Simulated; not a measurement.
ScSiCN in space group P3m1 (No. 156; Sc on 1b, Si on 1c, C on 1b, N on 1c) at seven volumes, DFT-PBEsol with PAW potentials, shape and atoms relaxed at each. One row is withheld.

```tsv
V (Å³/atom)	P (GPa)
11.040	18.81
11.404	11.63
11.768	5.40
12.132	0.00
12.496	?
12.860	-8.64
13.223	-12.05
```

### Question
Fit the shown pressures and predict the withheld one.

### Answer
Third-order Birch–Murnaghan: P = (3/2)B₀(x^(7/2) − x^(5/2))[1 + (3/4)(B′ − 4)(x − 1)] with x = (V₀/V)^(2/3). Least squares on the six rows gives V₀ = 12.134 Å³/atom, B₀ = 165.9 GPa, B′ = 3.89. At V = 12.496, x = 0.9806 and P = -4.61 GPa. The run itself gave -4.65 GPa.

The start of the workflow was typed in or built on a structure type; neither database checked (COD, Materials Project) lists it. Its standing as an ambient phase is unchecked. The PBEsol relaxation kept the symmetry of its start; whether a distortion lowers the energy is not shown. The run is not spin-polarised. The volume moved by -18 % from the start of the relaxation.

Potentials: the earlier of the program's two PAW sets. The files were generated under PBE; for other functionals the program regenerates the frozen cores, and for LDA and PBEsol the local potential too.
